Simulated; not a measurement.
YAl₃ (space group P6_3/mmc)

```
CELL_PARAMETERS angstrom
      6.20798     0.00000     0.00000
     -3.10399     5.37627     0.00000
      0.00000     0.00000     4.59292
ATOMIC_POSITIONS crystal
  Y  0.33333 0.66667 0.75000
  Y  0.66667 0.33333 0.25000
  Al 0.14789 0.29579 0.25000
  Al 0.85211 0.70421 0.75000
  Al 0.85211 0.14789 0.75000
  Al 0.14789 0.85211 0.25000
  Al 0.70421 0.85211 0.25000
  Al 0.29579 0.14789 0.75000
```

E(V) scan at fixed shape, V₀ the volume above. The atoms relax within the cell's symmetry.

These are PBEsol (plane waves to 420 eV, PAW, scalar-relativistic) values and carry that method's errors. k mesh 9×9×10 (Γ-centred), Fermi-Dirac smearing 0.05 eV. Energies are smeared free energies. Compression counts positive. With the shape held, the modulus is that of even scaling; a crystal free to change shape is softer. This structure of YAl3 comes from the Materials Project and wasn't matched to a measured cell, so whether it has been observed is unchecked. YAl3 is run without spin polarisation. YAl3 was relaxed with its symmetry unable to fall. The zero of ΔE is the relaxed starting cell. The last digit holds for this mesh only.

```
V (Å³/atom)  ΔE (meV/atom)
-----------  -------------
18.012                18.3
18.299                10.0
18.587                 4.3
18.874                 1.1
19.162                 0.0
19.449                 1.0
19.736                 3.9
20.024            withheld
20.311                14.9
```

Task: Fit a third-order Birch-Murnaghan form (E₀, V₀, B₀, B₀′ free) to the given rows and predict ΔE at V = 20.024.

Result: Least squares on the 8 given rows: ΔE = E₀ + (9V₀B₀/16)·y²·[2 + (B₀′ − 4)y], y = (V₀/V)^(2/3) − 1, with V₀ = 19.161 Å³/atom, B₀ = 76.46 GPa (160.2 GPa = 1 eV/Å³; the term in eV is multiplied by 1000), B₀′ = 4.16, E₀ = 0.00 meV/atom; root-mean-square residual 0.02 meV/atom. At 20.024 the fit gives 8.6 meV/atom; the calculation gives 8.6 meV/atom, the same to the digits shown. For the pressure the fit gives -3.1 GPa against the computed -3.1 GPa.

(A scan under strain: stresses follow from slopes of the energy per volume, elastic moduli from its curvatures.)
